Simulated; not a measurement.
TiO2:
Space group Pbca (No. 61); a = 5.1352 Å, b = 9.1880 Å, c = 5.4538 Å, α = β = γ = 90.00°

```tsv
atom	site	symmetry	x	y	z
Ti	8c	1	0.1382	0.3710	0.4055
O	8c	1	0.3171	0.4898	0.1491
O	8c	1	0.4646	0.2698	0.3900
```

Relaxed at zero pressure with plane-wave PAW r²SCAN.

Task: The volume is lowered by 3 % and shape and atoms relax at that volume. What pressure results, and how do the axes share the change?

Result: 7.1 GPa; a -1.1 %, b -1.0 %, c -1.0 %; the energy rises by 7 meV/atom.

Task: The gap sampled on the k-mesh is 2.74 eV before. And after?

Result: 2.74 eV.

Task: Give the new structure.

Result: 
Space group Pbca (No. 61); a = 5.0794 Å, b = 9.1004 Å, c = 5.3998 Å, α = β = γ = 90.00°

```
atom  site  symmetry       x       y       z
----  ----  --------  ------  ------  ------
Ti      8c         1  0.1384  0.3709  0.4040
O       8c         1  0.3146  0.4906  0.1502
O       8c         1  0.4639  0.2685  0.3876
```

The phase is kept; no other phase was compared at this pressure.

The cell was relaxed with r²SCAN under the symmetry of its start; of distortions, only those at the zone centre were tested. No spin polarisation was allowed.

Potentials: the later of the program's two PAW sets.
